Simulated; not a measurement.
Te2Mo:
```cif
data_Mo2Te4
_chemical_formula_sum 'Te4 Mo2'
_space_group_name_H-M_alt 'P63/mmc'
_space_group_IT_number 194
_space_group_name_Hall '-P 6c 2c'
_cell_length_a 3.47304
_cell_length_b 3.47304
_cell_length_c 13.77648
_cell_angle_alpha 90.000
_cell_angle_beta 90.000
_cell_angle_gamma 120.000
loop_
_atom_site_label
_atom_site_type_symbol
_atom_site_symmetry_multiplicity
_atom_site_Wyckoff_symbol
_atom_site_fract_x
_atom_site_fract_y
_atom_site_fract_z
_atom_site_occupancy
Te1 Te 4 f 0.66667 0.33333 0.11963 1
Mo1 Mo 2 c 0.33333 0.66667 0.25000 1
```

Relaxed at zero pressure with the unnamed program at the LDA level (PAW).

Question: The volume is lowered by 9 % and shape and atoms relax at that volume. What pressure results, and how do the axes share the change?

Answer: 6.0 GPa; a -2.2 %, b -2.2 %, c -4.8 %; the energy rises by 34 meV/atom.

Question: Give the new structure.

Answer: 
Space group P6₃/mmc (No. 194); a = b = 3.3952 Å, c = 13.1179 Å, α = β = 90.00°, γ = 120.00°

| atom | site | symmetry | x | y | z |
|---|---|---|---|---|---|
| Te | 4f | 3m. | 0.6667 | 0.3333 | 0.1122 |
| Mo | 2c | -6m2 | 0.3333 | 0.6667 | 0.2500 |

The phase is kept; no other phase was compared at this pressure.

Space group P6_3/mmc. The cell was relaxed with LDA under the symmetry of its start. No spin polarisation was allowed. A crystal of weakly bound layers computed without a dispersion correction: the cell and the soft elastic constants depend strongly on that. Spin–orbit coupling is left out wherever it is not named.

Potentials: the earlier of the program's two PAW sets. The files were generated under PBE; for other functionals the program regenerates the frozen cores, and for LDA and PBEsol the local potential too.
